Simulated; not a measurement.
Crystals of one structure type (MoSi2 or CaC2 type), relaxed and computed with an electronic-structure code at the PBE level (PAW).

```tsv
crystal	a (Å)	V (Å³/atom)	B₀ by P(V) fit (GPa)	spin order and moments (μB)	ΔH_f (eV/atom)
TiGe2	3.375	16.41	105	not spin-polarised	-0.26
VGe2	3.282	14.87	130	moments vanished	-0.13
FeGe2	3.293	14.69	105	ferromagnetic; net 0.64 per atom; largest site about 2.0	0.15
NiGe2	3.400	15.30	99.8	moments vanished	0.14
YGe2	3.564	21.25	68.7	not spin-polarised	-0.40
ZrGe2	3.455	18.42	104	not spin-polarised	-0.34
HfGe2	3.465	18.19	99.2	not spin-polarised	-0.25
Ge2Pt	(withheld)	(withheld)	(withheld)	not spin-polarised	(withheld)
```

**Question.** What belongs in the gaps?

**Answer.** 
- Ge2Pt, a (Å): 3.635
- Ge2Pt, V (Å³/atom): 17.59
- Ge2Pt, B₀ by P(V) fit (GPa): 106
- Ge2Pt, ΔH_f (eV/atom): 0.02

Spin orders computed, not proven ground states: FeGe2, MoSi2 or CaC2 type ferromagnetic. Constructed cells (a structure type filled with these elements, in neither database checked): TiGe2, MoSi2 or CaC2 type; VGe2, MoSi2 or CaC2 type; FeGe2, MoSi2 or CaC2 type; NiGe2, MoSi2 or CaC2 type; YGe2, MoSi2 or CaC2 type; ZrGe2, MoSi2 or CaC2 type; HfGe2, MoSi2 or CaC2 type; Ge2Pt, MoSi2 or CaC2 type. Began spin-polarised and lost the moments: VGe2, MoSi2 or CaC2 type; NiGe2, MoSi2 or CaC2 type. All cells were relaxed under the symmetry of their starts (and spin orders); stability against distortions was not tested throughout. Rows with no word on spin ran without spin polarisation. Spin–orbit coupling is left out wherever it is not named.

Potentials: the later of the program's two PAW sets.

Formation energies count from the lowest solids of the elements computed at the same level, not from gases.
